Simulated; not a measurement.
# (Bi,Pb) mixing in the structure of BiPt

Method: DFT PBE, scalar-relativistic, plane waves, PAW. Settings: 420 eV cutoff, 8×6×6 k-mesh, Gaussian smearing of 0.10 eV, no spin polarisation.

Starting point, cell and atoms relaxed:

```yaml
crystal:
  lattice:
    - [-2.21433, 3.83533, 0.00000]
    - [0.00000, 0.00000, 5.57035]
    - [6.64299, 3.83533, 0.00000]
  atoms:
    - { symbol: Bi, position: [0.50000, 0.25000, 0.16667] }
    - { symbol: Bi, position: [0.00000, 0.25000, 0.66667] }
    - { symbol: Bi, position: [0.00000, 0.75000, 0.33333] }
    - { symbol: Bi, position: [0.50000, 0.75000, 0.83333] }
    - { symbol: Pt, position: [0.50000, 0.50000, 0.50000] }
    - { symbol: Pt, position: [0.00000, 0.50000, 0.00000] }
    - { symbol: Pt, position: [0.50000, 0.00000, 0.50000] }
    - { symbol: Pt, position: [0.00000, 0.00000, 0.00000] }
```

Pb takes some of the 4 Bi sites (atoms counted from 1 in the order above); cell and atoms are relaxed within the symmetry of each ordered start. The mixing energy is per mixed site over the two end members in this structure and cell, which needn't be the stable phases, so a gain doesn't show that the mixture is stable. These are small ordered cells, not random alloys.

Spin–orbit coupling is left out, which can shift energies with elements as heavy as these.

(1) Give the relaxed cell with Pb on sites 2.

Answers

(1)
```yaml
crystal:
  lattice:
    - [-2.21203, 3.83136, 0.00000]
    - [0.00000, 0.00000, 5.56784]
    - [6.62542, 3.82519, 0.00000]
  atoms:
    - { symbol: Bi, position: [0.50000, 0.25000, 0.16520] }
    - { symbol: Pb, position: [0.00000, 0.25000, 0.66767] }
    - { symbol: Bi, position: [0.00000, 0.75000, 0.33482] }
    - { symbol: Bi, position: [0.50000, 0.75000, 0.83219] }
    - { symbol: Pt, position: [0.50000, 0.49916, 0.49908] }
    - { symbol: Pt, position: [0.00000, 0.50067, 0.00098] }
    - { symbol: Pt, position: [0.50000, 0.00084, 0.49908] }
    - { symbol: Pt, position: [0.00000, 0.99933, 0.00098] }
```
Mixing energy -10.4 meV/site, space group Pmm2 (25).

Cost: 4 runs of about 22 core-minutes in all, on Arm Neoverse V2 (shared hosts).